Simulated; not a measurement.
Pr:
```yaml
crystal:
  lattice:
    - [-1.77003, 1.77003, 1.77003]
    - [1.77003, -1.77003, 1.77003]
    - [1.77003, 1.77003, -1.77003]
  atoms:
    - { symbol: Pr, position: [0.00000, 0.00000, 0.00000], spin: 2.4 }
```

Relaxed with LDA. Special points in fractions of this cell's reciprocal vectors: Γ (0.000, 0.000, 0.000); H (0.500, -0.500, 0.500); N (0.000, 0.000, 0.500); P (0.250, 0.250, 0.250).

Q: List the band energies nearest the Fermi level at these points for plane-wave PAW LDA.

A: In eV from the Fermi level; about four levels below and three above (degenerate sets whole), none deeper than 8.9 eV; points with the same levels are listed once.

```json
[
 {"k": "Γ ↑", "below": "-2.82 -0.43 -0.43 -0.43", "above": "0.62 0.62 0.62"},
 {"k": "H ↑", "below": "-3.69 -3.69 -0.28", "above": "0.17 0.17 0.17"},
 {"k": "N ↑", "below": "-2.84 -0.97 -0.34 -0.09", "above": "0.10 0.46 0.58"},
 {"k": "P ↑", "below": "–", "above": "0.13 0.19 0.19 0.19"},
 {"k": "Γ ↓", "below": "-2.17", "above": "0.71 0.71 0.71"},
 {"k": "H ↓", "below": "-3.14 -3.14", "above": "1.03 1.35 1.35 1.35"},
 {"k": "N ↓", "below": "-2.23 -0.32", "above": "0.79 1.07 1.37"},
 {"k": "P ↓", "below": "–", "above": "1.36 1.36 1.36"}
]
```

Space group Im-3m (bcc (W type)). The workflow started from an entry of the Crystallography Open Database (COD), which files this formula under 3 space groups. It is not the phase usual at ambient conditions (space group No. 194). The LDA relaxation kept the symmetry of its start; whether a distortion lowers the energy is not shown. The final state is ferromagnetic, chosen from 3 collinear starts compared on coarse meshes (ties went to the first, and starts can fall back to one state), not a proven ground state. The volume moved by -20 % from the start of the relaxation. LDA without a U treats the 4f electrons as itinerant and binds them too strongly, so the relaxed cell is far too small and the bands belong to this compressed cell. The 4f shell is in the valence, and the state reached may lie above the lowest one. The program gave a warning on the electronic state, which may not be the lowest. No Hubbard U is applied. Spin–orbit coupling is left out wherever it is not named.

Potentials: the later of the program's two PAW sets.
